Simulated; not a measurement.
A starting guess for Lu:

```xyz
2
Lattice="3.5100 0.0000 0.0000 -1.7550 3.0397 0.0000 0.0000 0.0000 5.5633" Properties=species:S:1:pos:R:3 pbc="T T T"
Lu     0.0000     2.0265     4.1725
Lu     1.7550     1.0132     1.3908
```

Problem. What pressure does PBEsol (plane waves, PAW) find here?

Solution. -3.4 GPa.

Problem. Cell and atoms are relaxed under the start's symmetry. What changes?

Solution. The volume shrinks by 7.6 % and the energy changes by -27 meV/atom; space group P6_3/mmc. Structure at the end of this first relaxation, on a coarse k-mesh:
```xyz
2
Lattice="3.4411 0.0000 0.0000 -1.7206 2.9801 0.0000 0.0000 0.0000 5.3509" Properties=species:S:1:pos:R:3 pbc="T T T"
Lu     0.0000     1.9867     4.0132
Lu     1.7206     0.9934     1.3377
```

The cell was relaxed with PBEsol under the symmetry of its start. Spin–orbit coupling is left out wherever it is not named.

Potentials: the earlier of the program's two PAW sets. The files were generated under PBE; for other functionals the program regenerates the frozen cores, and for LDA and PBEsol the local potential too.
